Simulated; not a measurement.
**Profile along the Al–Pt line in Al3Pt2 (space group P-3m1)**

Al$_{3}$Pt$_{2}$ (space group P-3m1)

```
Al3Pt2
1.0
    4.20424     0.00000     0.00000
   -2.10212     3.64098     0.00000
    0.00000     0.00000     5.18444
Al Pt
3 2
Cartesian
  0.00000   0.00000   0.00000
  0.00000   2.42732   3.35243
  2.10212   1.21366   1.83200
  0.00000   2.42732   0.85364
  2.10212   1.21366   4.33080
```

Fields along a shortest Al–Pt line of a (1 -1 0 0) plane (2.50 Å), from Al to Pt, interpolated on the slice's grid (step about 0.2 Å). Computed with PBEsol (plane waves to 420 eV, PAW, scalar-relativistic). k mesh 13×13×9. Inside the PAW spheres the values are not all-electron values, and peaks at nuclei hang on which shells count as valence. Al3Pt2 is run without spin polarisation. Al3Pt2 was relaxed with its symmetry unable to fall. Spin-orbit coupling is left out, though Pt is heavy. This structure of Al3Pt2 comes from the Materials Project and wasn't matched to a measured cell, so whether it has been observed is unchecked.

```tsv
distance from Al (Å)	valence electron density (e/Å³)	electron localisation function
0.00	0.06	x
0.12	0.06	x
0.25	0.07	x
0.38	0.08	x
0.50	0.12	x
0.62	0.18	0.29
0.75	0.26	0.57
0.88	0.32	0.70
1.00	0.37	0.70
1.12	0.42	0.62
1.25	0.50	0.50
1.38	0.64	0.40
1.50	0.92	0.36
1.62	1.56	0.41
1.75	2.79	0.50
1.88	4.71	0.59
2.00	6.98	x
2.12	9.13	x
2.25	10.79	x
2.38	11.76	x
2.50	11.90	x
```

x: too close to a nucleus for the ELF to mean much.

Density on the Al–Pt line (2.50 Å) at its midpoint: 0.50 e/Å³. ELF at that point: 0.5. ELF maximum in the middle third of the Al–Pt line: 0.71, 0.9 Å from Al.
